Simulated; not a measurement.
Input file for the program:

Input:
```yaml
crystal:
  lattice:
    - [4.1718278688, 0.0, 0.0]
    - [-2.0859139344, 3.6129089146, 0.0]
    - [0.0, 0.0, 6.7146649751]
  atoms:
    - { symbol: Mg, position: [0.6666666667, 0.3333333333, 0.4977729999] }
    - { symbol: Mg, position: [0.3333333333, 0.6666666667, 0.9977729999] }
    - { symbol: Se, position: [0.6666666667, 0.3333333333, 0.8772270001] }
    - { symbol: Se, position: [0.3333333333, 0.6666666667, 0.3772270001] }
kpoints:
  mp_grid: { grid: [8, 8, 4] }
  band_path:
    path:
      - [[0.0, 0.0, 0.0], [0.5, 0.0, 0.0], [0.3333333333, 0.3333333333, 0.0], [0.0, 0.0, 0.0], [0.0, 0.0, 0.5], [0.5, 0.0, 0.5], [0.3333333333, 0.3333333333, 0.5], [0.0, 0.0, 0.5]]  # Γ-M-K-Γ-A-L-H-A
      - [[0.5, 0.0, 0.5], [0.5, 0.0, 0.0]]  # L-M
      - [[0.3333333333, 0.3333333333, 0.5], [0.3333333333, 0.3333333333, 0.0]]  # H-K
      - [VBM, CBM]
    npoints: 12
basis: { xc_grid: 2 }
hamiltonian:
  xc: lda
  pseudopotentials: { kind: paw }
scf:
  n_extra_bands: 8
  convergence: { dr2_threshold: 0.0000000001 }
  occupations: { method: fixed }
checkpoint: { write: static.run }
output:
  forces: true
  stress: true
  eigenvalues: true
  cutoff_correction: 700 eV
  dos:
    e_range: [-15.0, 12.0]
    de: 0.05
    nscf_kmesh: { grid: [12, 12, 6] }
    projected: { site_lists: { cell: [Mg, Se] } }
```

Output (shortened):

```
Pseudopotential: Mg, paw, valence charge 10
Pseudopotential: Se, paw, valence charge 16
Functional definition: SPW92
Crystal: 4 atoms, lattice volume = 101.206 Å³
Basis set: ecut = 420 eV, 1961 PW (Γ), exchange–correlation on 60×60×90 points (8 copies of the dense FFT grid, shifted against one another)
Bands: 34, of which v1, the nominal top of the filled ones, is band 26 counted from 1 (25 counted from 0)
Symmetry: 12 space group operations
Space group: P63mc (ITA 186), of the structure as read, at distance tolerance 4.7e-5 Å
k-points: 30 of 256 (time reversal used)
SCF iter   1: F=—  HF=-14574.704798 eV  |F-HF|=—  |Δ(HF+E_count)|=         —  Δρ=5.44e-3  dr2=1.19e-2  ethr=1.77e-3  ⟨swp⟩=4.9  Hψ=3820  notcnv=0  defer=172
preconditioner: auto → Resta (q_TF=auto, 2.442 Å⁻¹)
SCF iter   2: F=—  HF=-14574.696447 eV  |F-HF|=—  |Δ(HF+E_count)|=   8.35e-3  Δρ=2.47e-3  dr2=3.25e-3  ethr=2.29e-5  ⟨swp⟩=2.0  Hψ=2100  notcnv=0  defer=180
SCF iter   3: F=—  HF=-14574.695607 eV  |F-HF|=—  |Δ(HF+E_count)|=   8.39e-4  Δρ=6.29e-4  dr2=3.33e-4  ethr=6.26e-6  ⟨swp⟩=2.0  Hψ=1783  notcnv=0  defer=180
SCF iter   4: F=—  HF=-14574.695585 eV  |F-HF|=—  |Δ(HF+E_count)|=   2.27e-5  Δρ=6.28e-5  dr2=3.82e-6  ethr=6.40e-7  ⟨swp⟩=2.0  Hψ=1128  notcnv=0  defer=166
SCF iter   5: F=—  HF=-14574.695583 eV  |F-HF|=—  |Δ(HF+E_count)|=   1.86e-6  Δρ=3.17e-5  dr2=7.92e-7  ethr=7.34e-9  ⟨swp⟩=2.0  Hψ=1663  notcnv=0  defer=82
SCF iter   6: F=—  HF=-14574.695584 eV  |F-HF|=—  |Δ(HF+E_count)|=   6.81e-7  Δρ=6.17e-6  dr2=5.18e-8  ethr=1.52e-9  ⟨swp⟩=2.0  Hψ=1625  notcnv=0  defer=82
SCF iter   7: F=—  HF=-14574.695584 eV  |F-HF|=—  |Δ(HF+E_count)|=   4.13e-8  Δρ=1.04e-6  dr2=2.32e-9  ethr=9.97e-11  ⟨swp⟩=2.2  Hψ=1231  notcnv=0  defer=82
SCF iter   8: F=-14574.695584 eV  HF=-14574.695584 eV  |F-HF|=3.64e-12  |Δ(HF+E_count)|=  6.29e-10  Δρ=1.53e-7  dr2=2.77e-11  ethr=1.00e-12  ⟨swp⟩=9.0  Hψ=6277  notcnv=0
SCF 1 converged in 8 iterations: F = -14574.695584 eV  dr2 = 2.77e-11
NSCF: frozen V_eff on 28 k-points
NSCF: frozen V_eff on 28 k-points
NSCF: frozen V_eff on 28 k-points
NSCF: frozen V_eff on 12 k-points
NSCF: frozen V_eff on 5 k-points
NSCF: frozen V_eff on 3 k-points
NSCF: frozen V_eff on 3 k-points
NSCF: frozen V_eff on 3 k-points
NSCF: frozen V_eff on 3 k-points
NSCF: frozen V_eff on 124 k-points
NSCF: frozen V_eff on 76 k-points
SCF converged after 8 iterations
Free energy (F): -14574.695584 eV
Harris-Foulkes:  -14574.695584 eV  (|F-HF|=3.64e-12)
Internal energy: -14574.695584 eV  (E = F + TS)
E sigma→0 (E₀):  -14574.695584 eV
Estimated correction to a cutoff of 700 eV: -0.002515 eV
Fermi energy:    4.356170 eV
--- Per-component energies (eV) ---
  E_band       = -1541.929844
  E_kinetic    = 394.625239
  E_local      = -8751.242399  (includes V_loc(G=0)·N_el)
  E_nonlocal   = -987.848819
  E_hartree    = 3852.359760
  E_xc         = -266.995270
  E_vxc        = -274.764284  (∫ρ·V_xc dr)
  E_paw        = -4194.992541  (= ΣΔE_a)
  E_vpaw       = 372.582202  (= ΣTr[D̂ρ^β])
  E_aug_tail   = -0.001209  (compensation charges beyond the density's cutoff)
  E_ewald      = -4625.336027
  E_core_change = 4.735683  (= ΣΔE_core)
  E_smearing   =  0.000000  (= −TS)
  E_closure    = 0.000000  (closes the sum)
  Σ components = -14574.695584   (vs F -14574.695584, Δ=0.00e0)
  [band-id]    e_kinetic+e_local+e_nonlocal+2·e_hartree+e_vxc+e_vpaw+e_augmentation_tail = -1541.929752   (vs E_band -1541.929844, Δ=9.20e-5)
--- Forces (eV/Å), atoms counted from 1 ---
  atom   1  Mg     0.00000000     0.00000000    -0.00001552
  atom   2  Mg     0.00000000     0.00000000    -0.00001552
  atom   3  Se     0.00000000     0.00000000     0.00001642
  atom   4  Se     0.00000000     0.00000000     0.00001642
  max |Σ_I F_I| component: 1.80e-6 eV/Å
--- Stress (GPa, compression-positive) ---
        0.001558       0.000000       0.000000
        0.000000       0.001558       0.000000
        0.000000       0.000000      -0.000601
  P = ⅓ Tr σ = 0.0008 GPa (0.008 kbar)
--- Band table (eV; the first three rows and the last of 30) ---
  k-point 0: bands = ["-69.3086", "-69.3086", "-41.4603", "-41.4603", "-41.4602", "-41.4602", "-41.4591", "-41.4586", "-41.4546", "-41.4546", "-41.4545", "-41.4545", "-36.7390", "-36.7367", "-36.7355", "-36.7355", "-36.7351", "-36.7351", "-7.5343", "-6.8952", …
  k-point 1: bands = ["-69.3086", "-69.3086", "-41.4602", "-41.4602", "-41.4602", "-41.4602", "-41.4590", "-41.4587", "-41.4546", "-41.4546", "-41.4545", "-41.4545", "-36.7386", "-36.7370", "-36.7354", "-36.7354", "-36.7351", "-36.7351", "-7.4514", "-7.0015", …
  k-point 2: bands = ["-69.3086", "-69.3086", "-41.4602", "-41.4602", "-41.4602", "-41.4602", "-41.4588", "-41.4588", "-41.4545", "-41.4545", "-41.4545", "-41.4545", "-36.7378", "-36.7378", "-36.7353", "-36.7353", "-36.7353", "-36.7353", "-7.2380", "-7.2380", …
  k-point 29: bands = ["-69.3086", "-69.3086", "-41.4600", "-41.4600", "-41.4599", "-41.4599", "-41.4588", "-41.4588", "-41.4546", "-41.4546", "-41.4546", "-41.4546", "-36.7380", "-36.7380", "-36.7364", "-36.7364", "-36.7361", "-36.7361", "-6.7803", …
```

Cost: roughly 30 core-seconds on shared cores.

Space group P6_3mc (wurtzite). The workflow started from a Materials Project entry (that database holds measured and hypothetical structures alike); the Crystallography Open Database copy checked does not list it. COD files the formula under space group No. 225, so this cell is another polymorph or a model. Its standing as an ambient phase is unchecked. Symmetry was held in the LDA relaxation; whether a distortion lowers the energy is not shown. Spin–orbit coupling is left out wherever it is not named.

Potentials: the later of the program's two PAW sets.

The program is a plane-wave DFT code.
